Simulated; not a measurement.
Two states of NiCl2

```
Ni Cl
1.0
     5.65470    0.00000    0.00000
     0.00000    5.65470    0.00000
     0.00000    0.00000    3.71712
Ni Cl
2 4
Direct
  0.00000 0.00000 0.00000
  0.50000 0.50000 0.50000
  0.30400 0.30400 0.00000
  0.69600 0.69600 0.00000
  0.80400 0.19600 0.50000
  0.19600 0.80400 0.50000
```

The numbers come from plane-wave PAW DFT: r2SCAN, 500 eV, 4×4×6 Γ-centred k points, fermi-dirac occupations (width 0.1 eV). Nothing was relaxed.

State A: Ni1 up, Ni2 up (collinear spin). State B: Ni1 up, Ni2 down (collinear spin).

Question: Which state is lower, and how do they differ?

Answer: State B is lower by 21.8 meV an atom at zero smearing.

| state | free energy (meV/atom) | largest moment in a small sphere (μB) | net moment (μB/cell) | gap on mesh (eV) | pressure (GPa) | largest force (eV/Å) |
| --- | --- | --- | --- | --- | --- | --- |
| A | 21.8 | 1.65 | 4.00 | 1.40 | -2.2 | 0.04 |
| B | 0.0 | 1.59 | 0.00 | 1.89 | -2.7 | 0.04 |

Origin: a known structure type with other elements, at an estimated volume, so it need not be a known compound. Caveats: gaps of Fe, Co and Ni magnets come out low on these datasets.

Run times: two timed runs behind this (inputs of 6 atoms) took 1.7 min of wall time each, on one thread (processor not recorded). The program was a development build.
